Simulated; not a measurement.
The relaxed structure here is a generated cell of Pt: the first start was made by placing the elements on the sites of a structure type, and the end was not matched to a known phase here, so it may be hypothetical. Known forms of Pt include space group No. 225.

The end point of a relaxation of Pt. These are r2SCAN (plane waves to 500 eV, PAW, scalar-relativistic) values and carry that method's errors.

```xyz
4
Lattice="2.7609 0.0000 0.0000 -1.3805 2.3910 0.0000 0.0000 0.0000 9.2930" Properties=species:S:1:pos:R:3 pbc="T T T"
Pt     0.0000     0.0000     0.0000
Pt     0.0000     0.0000     4.6465
Pt     0.0000     1.5940     2.3233
Pt     1.3805     0.7970     6.9698
```

Question: Find the space group and the Wyckoff positions (tolerance 0.01 Å).

Answer: Space group P6₃/mmc (No. 194); a = 2.7609 Å, b = 2.7609 Å, c = 9.2930 Å, α = 90.00°, β = 90.00°, γ = 120.00°

| atom | site | symmetry | x | y | z |
|---|---|---|---|---|---|
| Pt | 2a | -3m. | 0.0000 | 0.0000 | 0.0000 |
| Pt | 2c | -6m2 | 0.3333 | 0.6667 | 0.2500 |

This is the AFLOW prototype A_hP4_194_ac (A3', as in La).

Question: Give the shortest distances between elements (the closest pairs, up to four, under 3.6 Å).

Answer: Pt–Pt 2.76 Å.

The volume per atom is 15.34 Å³. The band gap is no gap (metallic) and the density of states at the Fermi level is about 1.8 states/eV/atom (0.05 eV Fermi–Dirac broadening, 19×19×5 k-mesh).

The run was made without spin polarisation, so it does not test for magnetism.

The run could not lower the symmetry of its start; a shaken copy of this end point relaxes with r2SCAN to I4/mmm (No. 139), 0.04 eV/atom lower.
